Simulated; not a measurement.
LaCl3 in space group P6_3/m (No. 176; La on 2c, Cl on 6h) at seven volumes, the unnamed program at the LDA level (PAW), shape and atoms relaxed at each. One row is withheld.

```
V (Å³/atom)  P (GPa)
-----------  -------
22.553          4.47
23.297          2.75
24.040          1.27
24.784          0.00
25.527         -1.08
26.271         -1.95
27.014             ?
```

### Question
Fit the shown pressures and predict the withheld one.

### Answer
Third-order Birch–Murnaghan: P = (3/2)B₀(x^(7/2) − x^(5/2))[1 + (3/4)(B′ − 4)(x − 1)] with x = (V₀/V)^(2/3). Least squares on the six rows gives V₀ = 24.789 Å³/atom, B₀ = 38.46 GPa, B′ = 4.41. At V = 27.014, x = 0.9443 and P = -2.74 GPa. The run itself gave -2.68 GPa.

The first step of the workflow began from a Materials Project structure, measured or hypothetical; the Crystallography Open Database copy checked does not list it. Whether it is the stable phase at ambient conditions was not checked. Symmetry was held in the LDA relaxation; its stability against distortions is not shown here. Spin–orbit coupling is left out wherever it is not named.

Potentials: the later of the program's two PAW sets.
